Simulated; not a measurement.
## Re3Pb, settings compared

Run with:

```bash
dft run input.yaml --threads 1 --pin off --max-ram 2560MiB --backend cpu --events-out ev --progress --plain --runs-dir out
```

Input:

```yaml
crystal:
  lattice:
    - [4.013313, 0.0, 0.0]
    - [0.0, 4.013313, 0.0]
    - [0.0, 0.0, 4.013313]
  atoms:
    - { symbol: Pb, position: [0.0, 0.0, 0.0] }
    - { symbol: Re, position: [0.0, 0.5, 0.5] }
    - { symbol: Re, position: [0.5, 0.0, 0.5] }
    - { symbol: Re, position: [0.5, 0.5, 0.0] }
  symmetry: { tolerance: 0.0003 }
kpoints:
  mp_grid: { grid: [5, 5, 5], shift: [0, 0, 0] }
magnetization:
  spin_polarized: false
scf:
  occupations: { method: fermi_dirac }
hamiltonian:
  pseudopotentials: { kind: paw }
  xc: pbe
basis:
  ecutwfc: 420
output:
  forces: true
  stress: true
  eigenvalues: true
relax:
  max_steps: 40
  cell: {}
```

Origin of the cell: a known structure type with other elements, at an estimated volume, so it need not be a known compound.

The smearing width isn't typed, so it takes its default of 0.1 eV.

Output of this run (shortened):

```
Pseudopotentials: kind: paw
Pseudopotential: Pb, paw, valence charge 14, recommended cutoff 420 eV (normal), Pb.paw
Pseudopotential: Re, paw, valence charge 15, recommended cutoff 420 eV (normal), Re.paw
Functional definition: PBE
  exchange = pbe_x(kappa = kappa, mu = beta*pi^2/3)
  correlation = pbe_c(beta = beta)
Crystal: 4 atoms, lattice volume = 64.641 Å³
Basis set: ecut = 420 eV, 1237 PW (Γ), exchange–correlation on 54×54×54 points (8 copies of the dense FFT grid, shifted against one another)
Bands: 36, of which v1, the nominal top of the filled ones, is band 30 counted from 1 (29 counted from 0)
Symmetry: 48 space group operations
Space group: Pm-3m (ITA 221), of the structure as read, at distance tolerance 1.2e-3 Å
k-points: 10 of 125
[… 4 lines left out …]
Initial density: superposition of atomic densities (neutral atoms: chi_scale 0, normalization atom), corrected by the library's trained network
Functional: x = pbe(κ = 0.804, μ = 0.219515), c = pbe(β = 0.066725)
SCF iter   1: F=—  HF=-44505.862678 eV  Δρ=6.88e-3  dr2=3.95e-2
SCF iter   2: F=—  HF=-44505.856225 eV  Δρ=3.94e-3  dr2=1.60e-2
SCF iter   3: F=—  HF=-44505.852053 eV  Δρ=7.96e-4  dr2=5.45e-4
SCF iter   4: F=—  HF=-44505.851857 eV  Δρ=1.66e-4  dr2=2.57e-5
SCF iter   5: F=—  HF=-44505.851820 eV  Δρ=3.54e-5  dr2=4.10e-7
SCF iter   6: F=-44505.851820 eV  HF=-44505.851820 eV  Δρ=8.34e-6  dr2=4.05e-8
relax step   1: F+E_penalty+E_count = -44505.851820 eV  Δ(F+E_penalty+E_count) = +0.000e0 eV  max|allowed force component| = 0.0 eV/Å  Δτ_max = 0.0000 Å  P = +11.879 GPa  Ω = 64.641 Å³  (6 SC […]
relax step   2: F+E_penalty+E_count = -44505.498996 eV  Δ(F+E_penalty+E_count) = +3.528e-1 eV  max|allowed force component| = 0.0 eV/Å  Δτ_max = 0.0000 Å  P = -18.729 GPa  Ω = 74.563 Å³  ener […]
relax step   3: F+E_penalty+E_count = -44505.949517 eV  Δ(F+E_penalty+E_count) = -9.770e-2 eV  max|allowed force component| = 0.0 eV/Å  Δτ_max = 0.0000 Å  P = -2.069 GPa  Ω = 68.161 Å³  energ […]
relax step   4: F+E_penalty+E_count = -44505.953717 eV  Δ(F+E_penalty+E_count) = -4.200e-3 eV  max|allowed force component| = 0.0 eV/Å  Δτ_max = 0.0000 Å  P = -0.171 GPa  Ω = 67.615 Å³  energ […]
relax step   5: F+E_penalty+E_count = -44505.953774 eV  Δ(F+E_penalty+E_count) = -5.683e-5 eV  max|allowed force component| = 0.0 eV/Å  Δτ_max = 0.0000 Å  P = -0.002 GPa  Ω = 67.567 Å³  energ […]
relax step   6: F+E_penalty+E_count = -44505.955737 eV  Δ(F+E_penalty+E_count) = -1.963e-3 eV  max|allowed force component| = 0.0 eV/Å  Δτ_max = 0.0000 Å  P = -0.004 GPa  Ω = 67.567 Å³  stress off target by 4.24e-3 GPa […]
SCF 6 converged in 6 iterations: F = -44505.955737 eV  dr2 = 9.55e-14
basis re-selected at this cell: Δ(F+E_penalty+E_count) = -1.963e-3 eV, ΔP = -0.002 GPa vs the last step (what re-selecting the basis moved, of the pressure what is left beyond the Pulay corre […]
SCF converged after 6 iterations
Free energy (F): -44505.955737 eV
Harris-Foulkes:  -44505.955737 eV  (|F-HF|=1.46e-11)
Internal energy: -44505.726790 eV  (E = F + TS)
E sigma→0 (E₀):  -44505.841264 eV
Entropy (-TS):   -0.228948 eV (-57.237 meV/atom)
Fermi energy:    21.288069 eV
--- Per-component energies (eV) ---
  E_band       = -247.328864
  E_kinetic    = 1912.443951
  E_local      = -3248.266665  (includes V_loc(G=0)·N_el)
  E_nonlocal   = 505.028868
  E_hartree    = 1201.196710
  E_xc         = -1426.559618
  E_vxc        = -1037.911785  (∫ρ·V_xc dr)
  E_paw        = -36393.489174  (= ΣΔE_a)
  E_vpaw       = -781.016499  (= ΣTr[D̂ρ^β])
  E_aug_tail   = -0.000161  (compensation charges beyond the density's cutoff)
  E_ewald      = -7056.080702
  E_smearing   = -0.228948  (= −TS)
  Σ components = -44505.955737   (vs F -44505.955737, Δ=0.00e0)
--- Forces (eV/Å), atoms counted from 1 ---
  atom   1  Pb    -0.000000    -0.000000    -0.000000
  atom   2  Re     0.000000    -0.000000    -0.000000
  atom   3  Re    -0.000000     0.000000     0.000000
  atom   4  Re    -0.000000     0.000000     0.000000
  max |Σ_I F_I| component: 0.0 eV/Å
--- Stress (GPa, compression-positive) ---
       -0.004241       0.000000      -0.000000
        0.000000      -0.004241      -0.000000
       -0.000000      -0.000000      -0.004241
  P = ⅓ Tr σ = -0.0042 GPa (-0.042 kbar)
--- Relaxed structure (5 steps of the walk, 4 accepted, 1 SCFs on fresh bases) ---
  F+E_penalty+E_count = -44505.955737 eV   max|allowed force component| = 0.0 eV/Å   (the final SCF, on the basis selected at the relaxed cell)
  cell:  # Å, volume = 67.5675 Å³
    - [4.072983, 0.0, 0.0]
    - [0.0, 4.072983, 0.0]
    - [0.0, 0.0, 4.072983]
  atoms:
    - { symbol: Pb, position: [0.0, 0.0, 0.0] }
    - { symbol: Re, position: [0.0, 0.500000, 0.500000] }
    - { symbol: Re, position: [0.500000, 0.0, 0.500000] }
    - { symbol: Re, position: [0.500000, 0.500000, 0.0] }
```

The same input was run again with these changes:

1. `scf.occupations.method` fermi_dirac → gaussian; `scf.occupations.width` default → 0.3
2. `accuracy` default → low
3. `kpoints.mp_grid.grid` [5, 5, 5] → [1, 1, 1]; `scf.max_iter` default → 50

```csv
run,end,SCF iterations,volume (Å³/atom),max force component (eV/Å),gap on mesh (eV),moment (μB),ΔE(σ→0) (meV/atom)
base,converged,39,16.89,0.000,none,–,0
1,converged,39,16.90,0.000,–,–,-0.22
2,converged,39,16.89,0.000,none,–,0.00
3,converged,54,17.57,0.000,–,–,1730.11
```

Energies are compared only where functional, datasets, charge and starting cell are the same.


Not properties of the system: run 3 (one k-point for a small cell).

Caveats of the base run: no moments, though an odd count or open d shells may carry them; no spin-orbit coupling, though heavy elements are present; the k mesh is coarse if the cell is a metal; the relaxation held the start's symmetry, so the end may be a saddle point.

Run 1: wide smearing.

The base run took 10 s on 1 thread of Intel(R) Xeon(R) Platinum 8259CL CPU @ 2.50GHz (Skylake/Cascade Lake), with other jobs on the host, peak memory 0.4 GiB, from the program's own first density.
